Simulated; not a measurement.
## LuIn$_{3}$: computed property card

LuIn3:
```yaml
crystal:
  lattice:
    - [4.56128, 0.00000, 0.00000]
    - [0.00000, 4.56128, 0.00000]
    - [0.00000, 0.00000, 4.56128]
  atoms:
    - { symbol: Lu, position: [0.00000, 0.00000, 0.00000] }
    - { symbol: In, position: [0.00000, 0.50000, 0.50000] }
    - { symbol: In, position: [0.50000, 0.00000, 0.50000] }
    - { symbol: In, position: [0.50000, 0.50000, 0.00000] }
```

Space group Pm-3m (No. 221), Cu3Au type; conventional cell a = b = c = 4.5613 Å, α = β = γ = 90.00°.

Method: DFT-r²SCAN with PAW potentials. Structure relaxed to zero pressure with the same functional. Other levels are named where they apply.

Cell and energy:

```
Quantity                                                       Value
-----------------------------------------------------  -------------
Volume per atom                                             23.72 Å³
Density                                                   9.09 g/cm³
Formation energy from the elements (no fitted shifts)  -0.43 eV/atom
```

Electronic structure:

```
Property                                                                    Result
------------------------------------  --------------------------------------------
Electronic character                                             metallic (no gap)
Density of states at the Fermi level  0.50 states/eV per atom (mean over ±0.08 eV)
Gap with spin–orbit coupling                                       none (metallic)
```

Mechanics:

```
Quantity                               Value
----------------------------------  --------
Bulk modulus (Birch–Murnaghan fit)  64.1 GPa
Pressure derivative B′                   4.4
```

Charges:

```
Quantity                     Result
-------------  --------------------
Bader charges  Lu +1.41, In -0.47 e
```

The workflow started from an entry of the Crystallography Open Database (COD). Whether it is the stable phase at ambient conditions was not checked. The r²SCAN relaxation kept the symmetry of its start; its stability against distortions is not shown here. The references are the lowest solids computed at this level, not always the standard phases. Scalar-relativistic: spin–orbit coupling is off unless named, which matters more the heavier the elements.

Potentials: the later of the program's two PAW sets.
